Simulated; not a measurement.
ZrN (rock salt)

```
ZrN
1.0
    0.00000     4.58649     4.58649
    2.29325     2.29325     4.58649
    2.29325     2.29325     0.00000
N Zr
2 2
Direct
  0.00000   0.00000   0.00000
  0.50000   0.00000   0.00000
  0.00000   0.50000   0.50000
  0.50000   0.50000   0.50000
```

A phonon eigenvector at X = (0.5, 0.5, 0.0) is frozen into this cell: atom i moves by Q times the vector below, so Q is the largest atomic displacement, in Å. The cell is held. (q is in reciprocal vectors of the primitive cell; the cell shown is doubled to hold the pattern.)

```csv
atom,x,y,z
N1,0.000,0.000,-0.455
N2,0.000,0.000,0.455
Zr3,0.000,0.000,-1.000
Zr4,0.000,0.000,1.000
```

Method: r2SCAN (plane waves to 500 eV, PAW, scalar-relativistic). k mesh 17×17×17 (Γ-centred), Fermi-Dirac smearing 0.05 eV. The energy includes the smearing's −TS. With partly filled bands, energies and forces of such displacements shift with the k mesh and the smearing. The PAW data are the program's earlier set. ZrN is run without spin polarisation. ZrN was relaxed with its symmetry unable to fall. The zero of ΔE is the undisplaced structure. The last digit holds for this mesh only.

```
Q (Å)    ΔE (meV/cell)
-------  -------------
-0.2800         1550.0
-0.2333       withheld
-0.1867          641.3
-0.1400          354.4
-0.0933          156.3
-0.0467           39.0
0.0000             0.0
0.0467            39.0
0.0933           156.3
0.1400           354.4
0.1867           641.3
0.2333        withheld
0.2800          1550.0
```

Question: Fit an even polynomial form (powers 2, 4, 6) to the given rows and predict ΔE at Q = -0.2333.

Answer: Least squares on the 11 given rows: ΔE = (17840)·Q² + (9155)·Q⁴ + (197800)·Q⁶, in meV/cell with Q in Å; root-mean-square residual 0.18 meV/cell. At -0.2333 the fit gives 1030.0 meV/cell; the calculation gives 1034.8 meV/cell, so the interpolation is off by -4.8 (-0.5 %). The quadratic term alone would give 971.0 meV/cell.

(A displaced cell: forces are minus the slopes of the energy, force constants its curvatures, and phonons follow from these.)
